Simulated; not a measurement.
KF:
```xyz
2
Lattice="0.0000 2.7104 2.7104 2.7104 0.0000 2.7104 2.7104 2.7104 0.0000" Properties=species:S:1:pos:R:3 pbc="T T T"
K      0.0000     0.0000     0.0000
F      2.7104     2.7104     2.7104
```

Relaxed with PBE.

Give charges and volumes of the independent atoms from Bader basins, PBE (plane waves, PAW).



```json
[
 {"atom": "K1", "Bader charge (e)": "+0.86", "Bader volume (Å³)": "20.5"},
 {"atom": "F2", "Bader charge (e)": "-0.86", "Bader volume (Å³)": "19.3"}
]
```

Space group Fm-3m (rock salt). The cell was relaxed with PBE under the symmetry of its start; phonons on a q-mesh show no instability.

Potentials: the later of the program's two PAW sets.
